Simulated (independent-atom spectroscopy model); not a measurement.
# CsSrBr₃: photoelectron survey

Material: CsSrBr₃, density 3.711 g/cm³ (from a DFT-relaxed cell). Simulated survey. Each area is atoms × Dirac-Hartree-Slater cross section × dipole angular factor (unpolarised light) × TPP-2M mean free path, with flat transmission and tabulated elemental binding energies, so there are no chemical shifts. The TPP-2M gap parameter is set to 0, which shortens the paths if the solid is an insulator. At this photon energy non-dipole terms are ignored and TPP-2M is extrapolated. Listed are full shells bound by more than 14 eV, with kinetic energy above 150 eV and area above 1 % of the strongest (a doublet is listed only if both partners pass the cuts on binding and kinetic energy, and then whole if its stronger partner passes 1 %); Auger lines and the 2s levels of N, O and F are left out, and shallow levels are bands in real solids.

Input settings:

```yaml
task: "xps"
elements: ["Cs", "Sr", "Br"]
counts: [1, 1, 3]
density: 3.711   # g/cm^3
photon_energy: 9251.7   # eV
source_analyser_angle: 45   # deg
valence_electrons: 24
tpp_gap_parameter: 0.0   # eV
```

Conditions: photon energy 9251.7 eV, 45° between source and analyser.

```csv
binding energy (eV),assignment,relative intensity
27.0,Br 4s,1.7
77.5,Cs 4d5/2,1.7
79.8,Cs 4d3/2,1.3
161.3,Cs 4p3/2,6.1
172.4,Cs 4p1/2,3.6
182.0,Br 3p3/2,10.9
189.0,Br 3p1/2,6.1
232.3,Cs 4s,4.5
257.0,Br 3s,14.5
270.0,Sr 3p3/2,5.6
280.3,Sr 3p1/2,3.1
358.7,Sr 3s,6.3
726.6,Cs 3d5/2,9.2
740.5,Cs 3d3/2,6.7
1003.0,Cs 3p3/2,27.9
1071.0,Cs 3p1/2,16.4
1211.0,Cs 3s,18.0
1550.0,Br 2p3/2,66.5
1596.0,Br 2p1/2,37.0
1782.0,Br 2s,77.4
1940.0,Sr 2p3/2,31.3
2007.0,Sr 2p1/2,17.6
2216.0,Sr 2s,30.9
5012.0,Cs 2p3/2,100.0
5359.0,Cs 2p1/2,55.8
5714.0,Cs 2s,42.1
```
